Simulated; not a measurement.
**Profile along the P–Al line in AlP (zinc blende)**

AlP (zinc blende)

```yaml
crystal:
  lattice:
    - [0.00000, 2.73927, 2.73927]
    - [2.73927, 0.00000, 2.73927]
    - [2.73927, 2.73927, 0.00000]
  atoms:
    - { symbol: P, position: [0.75000, 0.75000, 0.75000] }
    - { symbol: Al, position: [0.00000, 0.00000, 0.00000] }
```

Fields along a shortest P–Al line of a {110} plane (2.37 Å), from P to Al, interpolated on the slice's grid (step about 0.2 Å). These are r2SCAN (plane waves to 500 eV, PAW, scalar-relativistic) values and carry that method's errors. k mesh 10×10×10. Near the nuclei the fields are pseudised (PAW); where an atom keeps semicore shells as valence, they peak there. AlP was relaxed with its symmetry unable to fall.

```tsv
distance from P (Å)	valence electron density (e/Å³)	electron localisation function	density of the highest valence band (e/Å³)	density of the lowest conduction band (e/Å³)
0.00	0.03	x	0.000	0.000
0.24	0.16	x	0.052	0.014
0.47	0.59	x	0.164	0.053
0.71	0.84	0.89	0.219	0.063
0.95	0.71	0.94	0.194	0.045
1.19	0.52	0.95	0.148	0.039
1.42	0.39	0.94	0.109	0.045
1.66	0.25	0.73	0.060	0.041
1.90	0.10	x	0.013	0.026
2.13	0.06	x	0.001	0.017
2.37	0.06	x	0.000	0.014
```

x: too close to a nucleus for the ELF to mean much. Band densities are of whole bands, smooth part only.

Density on the P–Al line (2.37 Å) at its midpoint: 0.52 e/Å³. ELF at that point: 0.9. ELF maximum in the middle third of the P–Al line: 0.95, 1.2 Å from P.
